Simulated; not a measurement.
A starting guess for Sr:

```
CELL_PARAMETERS angstrom
      0.00000     3.04000     3.04000
      3.04000     0.00000     3.04000
      3.04000     3.04000     0.00000
ATOMIC_POSITIONS crystal
  Sr 0.00000 0.00000 0.00000
```

Question: What pressure does the unnamed program at the r²SCAN level (PAW) find here?

Answer: 0.1 GPa.

Question: Cell and atoms are relaxed under the start's symmetry. What changes?

Answer: The volume grows by 1.0 % and the energy changes by 0 meV/atom; space group Fm-3m. Structure at the end of this first relaxation, on a coarse k-mesh:
```
CELL_PARAMETERS angstrom
      0.00000     3.04961     3.04961
      3.04961     0.00000     3.04961
      3.04961     3.04961     0.00000
ATOMIC_POSITIONS crystal
  Sr 0.00000 0.00000 0.00000
```

The r²SCAN relaxation kept the symmetry of its start.

Potentials: the later of the program's two PAW sets.
